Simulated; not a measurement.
Input:

TiO:
```
TiO
1.0
    0.00000     2.09102     2.09102
    2.09102     0.00000     2.09102
    2.09102     2.09102     0.00000
Ti O
1 1
Direct
  0.00000   0.00000   0.00000
  0.50000   0.50000   0.50000
```

This is the LDA-relaxed structure.

All from DFT-LDA with PAW potentials, unless another level is named. Predict the electronic character.

metallic (no gap).

Give the formation energy from the elements (no fitted shifts).

-2.60 eV/atom.

Give the density of states at the Fermi level.

0.56 states/eV per atom (mean over ±0.08 eV).

Space group Fm-3m (rock salt). The workflow started from an entry of the Crystallography Open Database (COD), which files this formula under 2 space groups. Its standing as an ambient phase is unchecked. The cell was relaxed with LDA under the symmetry of its start; of distortions, only those at the zone centre were tested. The run is not spin-polarised. Without spin polarisation and U, an open-shell compound can come out a false metal. The references are the lowest solids computed at this level, not always the standard phases (solids in place of the gases).

Potentials: the later of the program's two PAW sets.
